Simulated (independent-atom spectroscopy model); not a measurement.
# SmCu₅: electron backscattering and penetration

Material: SmCu₅, density 8.504 g/cm³ (from a cell in the Crystallography Open Database). Simulated by single-scattering Monte Carlo in a thick homogeneous target (6000 tracks per energy, so values carry statistical noise): Dirac partial-wave elastic cross sections of free atoms and continuous slowing down by the Joy-Luo formula, without straggling or secondary electrons. Tracks are followed down to 3 % of the beam energy or 100 eV, whichever is larger.

Beam tilt 0° from the normal.

| beam (keV) | backscatter coefficient | mean exit energy / beam energy | depth holding 99 % of tracks (nm) | median deposition depth (nm) | radius holding 90 % of exits (nm) |
| --- | --- | --- | --- | --- | --- |
| 2 | 0.35 | 0.71 | 33 | 9.7 | 15 |
| 7 | 0.34 | 0.70 | 200 | 61 | 110 |
| 15 | 0.35 | 0.70 | 680 | 210 | 380 |

Run: 0.74 s of CPU time on 1 thread of Intel(R) Xeon(R) Processor @ 2.60GHz (shared host), peak memory 0.87 GiB.
